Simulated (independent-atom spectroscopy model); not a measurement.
# Angle-resolved photoemission from 1.3 nm MoSe₂ on GaN

Calculated: angle-resolved photoelectron peak ratio of a uniform film on a substrate, with effective attenuation lengths from TPP-2M inelastic mean free paths (nominal band gaps) corrected for elastic scattering by the single-scattering albedo, Dirac-Hartree-Slater cross sections, magic-angle geometry in the dipole approximation. Angles are from the surface normal. Film MoSe₂ (6.85 g/cm³) on GaN (6.15 g/cm³), photon energy 1253.6 eV, peaks Mo 3d5/2 (film) and Ga 3p3/2 (substrate).

Attenuation lengths: 1.55 nm for the film peak in the film, 1.72 nm for the substrate peak in the film and 1.76 nm in the substrate.

The ratio is R = R∞·[1 − exp(−d/(L_f cos θ))]/exp(−d/(L_s cos θ)), with L_f and L_s the first two lengths and R∞ = 0.9582 the ratio of the bulk signals, which holds the third.

```csv
emission angle (°),film/substrate ratio
0,1.16
10,1.18
20,1.26
30,1.42
40,1.71
45,1.94
50,2.27
55,2.75
```
